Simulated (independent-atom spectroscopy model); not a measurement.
ZrSnF₆: microprobe k-ratios

Material: ZrSnF₆, density 4.86 g/cm³ (from a cell in the Crystallography Open Database). k-ratios are calculated against notional pure-element standards by Monte Carlo with 8000 tracks; absorption is included, secondary fluorescence is not, and H to Be give no line. Absorption of lines under 1 keV comes from tables that are poor there, so their k-ratios are uncertain by tens of per cent; lines near an edge of the matrix are ill-defined too.

Input settings:

```yaml
task: "epma"
elements: ["Zr", "Sn", "F"]
counts: [1, 1, 6]
density: 4.86   # g/cm^3
beam_energy: 15.0   # keV
take_off_angle: 40   # deg
```

Beam 15 keV at normal incidence, take-off angle 40°.

```
 line  mass share (%)  k-ratio  k / mass fraction  escaping fraction  mean depth (nm)
Zr Lα            28.2    0.240               0.85               0.76              360
Sn Lα            36.6    0.308               0.84               0.87              330
 F Kα            35.2    0.138               0.39               0.25              400
```

Run: 0.66 s of CPU time on 1 thread of Intel(R) Xeon(R) Processor @ 2.60GHz (shared host), peak memory 0.87 GiB. The time includes the standards where they had not yet been cached.
